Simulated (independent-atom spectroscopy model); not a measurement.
## Electron backscattering and penetration of PrSiPd

Material: PrSiPd, density 7.228 g/cm³ (from a DFT-relaxed cell). Simulated by single-scattering Monte Carlo in a thick homogeneous target (6000 tracks per energy, so values carry statistical noise): Dirac partial-wave elastic cross sections of free atoms and continuous slowing down by the Joy-Luo formula, without straggling or secondary electrons. Tracks are followed down to 3 % of the beam energy or 100 eV, whichever is larger.

Input settings:

```yaml
task: "sem"
elements: ["Pr", "Si", "Pd"]
counts: [1, 1, 1]
density: 7.228   # g/cm^3
beam_energy: [7, 15, 30]   # keV
tilt: 45   # deg
```

Beam tilt 45° from the normal.

```
beam (keV)  backscatter coefficient  mean exit energy / beam energy  depth holding 99 % of tracks (nm)  median deposition depth (nm)  radius holding 90 % of exits (nm)
         7                     0.47                            0.76                                230                            63                                130
        15                     0.49                            0.78                                780                           210                                440
        30                     0.50                            0.78                               2400                           650                               1300
```

Run: 1.7 s of CPU time on 1 thread of Intel(R) Xeon(R) Processor @ 2.60GHz (shared host), peak memory 0.87 GiB.
